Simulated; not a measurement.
Co₃Sn:
```yaml
crystal:
  lattice:
    - [5.23682, 0.00000, 0.00000]
    - [-2.61841, 4.53522, 0.00000]
    - [0.00000, 0.00000, 4.17242]
  atoms:
    - { symbol: Co, position: [0.84197, 0.68395, 0.25000] }
    - { symbol: Co, position: [0.15803, 0.84197, 0.75000] }
    - { symbol: Co, position: [0.31605, 0.15803, 0.25000] }
    - { symbol: Co, position: [0.15803, 0.31605, 0.75000] }
    - { symbol: Co, position: [0.84197, 0.15803, 0.25000] }
    - { symbol: Co, position: [0.68395, 0.84197, 0.75000] }
    - { symbol: Sn, position: [0.33333, 0.66667, 0.25000] }
    - { symbol: Sn, position: [0.66667, 0.33333, 0.75000] }
```
The run is spin-polarised; directions of the spins, atom by atom: ↑ ↑ ↑ ↑ ↑ ↑ 0 0.

Relaxed with PBEsol. Special points in fractions of this cell's reciprocal vectors: Γ (0.000, 0.000, 0.000); M (0.500, 0.000, 0.000); K (0.333, 0.333, 0.000); A (0.000, 0.000, 0.500); L (0.500, 0.000, 0.500); H (0.333, 0.333, 0.500).

### Question
List the band energies nearest the Fermi level at these points for PBEsol in a plane-wave PAW code.

### Answer
In eV from the Fermi level; about four levels below and three above (degenerate sets whole), none deeper than 8.9 eV; points with the same levels are listed once.

| k | below | above |
|---|---|---|
| Γ ↑ | -0.52 -0.43 -0.28 -0.28 | 0.21 0.24 0.24 |
| M ↑ | -1.08 -0.82 -0.49 -0.35 | 0.30 1.61 2.17 |
| K ↑ | -1.08 -1.08 -0.93 -0.93 -0.37 | 1.83 1.83 2.09 |
| A ↑ | -0.10 -0.10 -0.10 -0.10 | 2.94 2.94 4.47 4.47 4.47 4.47 |
| L ↑ | -0.70 -0.70 -0.48 -0.48 | 0.33 0.33 0.67 0.67 |
| H ↑ | -0.50 -0.50 -0.39 -0.39 | 2.68 2.68 4.45 4.45 |
| Γ ↓ | -0.18 -0.18 -0.11 -0.11 | 0.10 0.10 0.17 |
| M ↓ | -0.32 -0.18 -0.17 -0.09 | 0.03 0.08 0.64 |
| K ↓ | -0.15 -0.15 -0.14 -0.10 -0.10 | 0.16 0.16 0.85 |
| A ↓ | -0.47 -0.47 -0.47 -0.47 -0.38 -0.38 | 0.10 0.10 0.10 0.10 |
| L ↓ | -0.33 -0.33 -0.15 -0.15 | 0.08 0.08 0.32 0.32 |
| H ↓ | -0.24 -0.24 -0.04 -0.04 | 0.07 0.07 0.17 0.17 |

Space group P6_3/mmc. The start of the workflow was typed in or built on a structure type; the Crystallography Open Database copy checked does not list it. Its standing as an ambient phase is unchecked. The PBEsol relaxation kept the symmetry of its start; whether a distortion lowers the energy is not shown. Magnetic state: ferromagnetic, chosen from 3 collinear starts compared on coarse meshes (ties went to the first, and starts can fall back to one state), not a proven ground state. Spin–orbit coupling is left out wherever it is not named.

Potentials: the earlier of the program's two PAW sets. The files were generated under PBE; for other functionals the program regenerates the frozen cores, and for LDA and PBEsol the local potential too.
